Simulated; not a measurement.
Ga$_{2}$O$_{3}$ in space group Cmcm (No. 63; Ga on 4c, Ga on 4a, O on 8f, O on 4c) at seven volumes, DFT-PBEsol with PAW potentials, shape and atoms relaxed at each. One row is withheld.

| V (Å³/atom) | P (GPa) | gap on the k-mesh (eV) |
|---|---|---|
| 8.414 | 22.91 | 2.31 |
| 8.692 | 13.70 | 1.99 |
| 8.969 | ? | ? |
| 9.246 | -0.01 | 1.48 |
| 9.524 | -4.84 | 1.30 |
| 9.801 | -8.50 | 1.16 |
| 10.079 | -11.11 | 1.08 |

Q: Fit the shown pressures and predict the withheld one.

A: Third-order Birch–Murnaghan: P = (3/2)B₀(x^(7/2) − x^(5/2))[1 + (3/4)(B′ − 4)(x − 1)] with x = (V₀/V)^(2/3). Least squares on the six rows gives V₀ = 9.245 Å³/atom, B₀ = 176.8 GPa, B′ = 6.98. At V = 8.969, x = 1.0204 and P = 5.95 GPa. The run itself gave 6.12 GPa.

Q: Do the same for the gap.

A: A parabola in y = ln(V/V₀) gives E_g = 1.48 + (-6.7)y + (23)y² eV; at y = -0.0303 that is 1.70 eV. The run gave 1.72 eV.

The first step of the workflow began from a Materials Project structure, measured or hypothetical; the Crystallography Open Database copy checked does not list it. It is not the phase usual at ambient conditions (space group No. 12, 167). The cell was relaxed with PBEsol under the symmetry of its start. At this level the phase is mechanically unstable. Scalar-relativistic: spin–orbit coupling is off unless named, which matters more the heavier the elements.

Potentials: the later of the program's two PAW sets.
